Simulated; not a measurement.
The slice is one period of a {100} plane through atoms; its size isn't given.

The numbers are results of PBE (plane waves to 420 eV, PAW, scalar-relativistic), not measurements. These are valence fields of a PAW run, semicore shells included where kept as valence: close to a nucleus they are smooth pseudo fields.

```
|@@%#*=-:::.....:::-=*#%@|
|@%%#+=-:::.....:::-=+#%%|
|###*=-:::.......:::-=*##|
|**+=--::.........::--=+*|
|===--::...........::--==|
|---:::.....   .....:::--|
|:::::....       ....::::|
|::::....         ....:::|
|:::....           ....::|
|:......           ......|
|......             .....|
|......             .....|
|......             .....|
|:......           ......|
|:::....           ....::|
|::::....         ....:::|
|:::::....       ....::::|
|---:::.....   .....:::--|
|===--::...........::--==|
|**+=--::.........::--=+*|
|###*=-:::.......:::-=*##|
|@%%#+=-:::.....:::-=+#%%|
|@@%#*=-:::.....:::-=*#%@|
|@@@#*=-::::...::::-=*#@@|
```
Scale: ten equal steps from -1.57 (start of ' ') to 1.55 (end of '@'), in the order ' .:-=+*#%@'. Values: log₁₀ of the valence density in e/Å³. The map has 24 points along u (one character each, u = 0 at the left) and 24 along v (v = 0 in the bottom row). The scale is logarithmic, as a density can span decades between atoms and voids.

```
|xxxxxx99662211113344332222223344331111226699xxxx|
|xxxx998855110011334433222222334433110011558899xx|
|999988663311002233333322222233333322001133668899|
|776655331100112233333322222233333322110011335566|
|332211110000112233332222222222333322110000111122|
|111100001111223333222211111122223333221111000011|
|111111222222332222221111111111222222332222221111|
|333333333333332222111100000011112222333333333333|
|444444333333222211110000000000111122223333334444|
|333333333322221111000000000000001111222233333333|
|222222222222111100000000000000000011112222222222|
|222222222222111100000000000000000011112222222222|
|222222222222111100000000000000000011112222222222|
|333333333322221111000000000000001111222233333333|
|444444333333222211110000000000111122223333334444|
|333333333333332222111100000011112222333333333333|
|111111222222332222221111111111222222332222221111|
|111100001111223333222211111122223333221111000011|
|332211110000112233332222222222333322110000111122|
|776655331100112233333322222233333322110011335566|
|999988663311002233333322222233333322001133668899|
|xxxx998855110011334433222222334433110011558899xx|
|xxxxxx99662211113344332222223344331111226699xxxx|
|xxxxxx99773311113344332222223344331111337799xxxx|
```
Scale: ten equal steps from 0.11 (start of '0') to 0.81 (end of '9'), in the order '0123456789'. Values: electron localisation function (ELF). The map has 24 points along u (two characters each, u = 0 at the left) and 24 along v (v = 0 in the bottom row). Points within 0.5 Å of a nucleus are blanked (x), as the pseudised field means little there.

**Question.** Which relaxed crystal do these maps come from?
A. hypothetical Rh (diamond)
B. hypothetical Hf (diamond)
C. hypothetical Zr (diamond)

**Answer.** B, hypothetical Hf (diamond). Atoms on the slice: Hf at (0.00, 0.00)

All were relaxed with their symmetry unable to fall. Hf is run without spin polarisation. Hf was placed on the diamond prototype; in this space group it isn't among the measured cells at hand, so it is a hypothetical phase, unless it forms under other conditions; the measured ambient cells at hand have space group No. 194. Rh is run without spin polarisation. Rh was placed on the diamond prototype; in this space group it isn't among the measured cells at hand, so it is a hypothetical phase, unless it forms under other conditions; the measured ambient cells at hand have space group No. 225. Spin-orbit coupling is left out. Zr is run without spin polarisation. Zr was placed on the diamond prototype; in this space group it isn't among the measured cells at hand, so it is a hypothetical phase, unless it forms under other conditions; the measured cells at hand have space group No. 194 (hcp, the ambient phase) or 229 (bcc, the high-temperature phase).
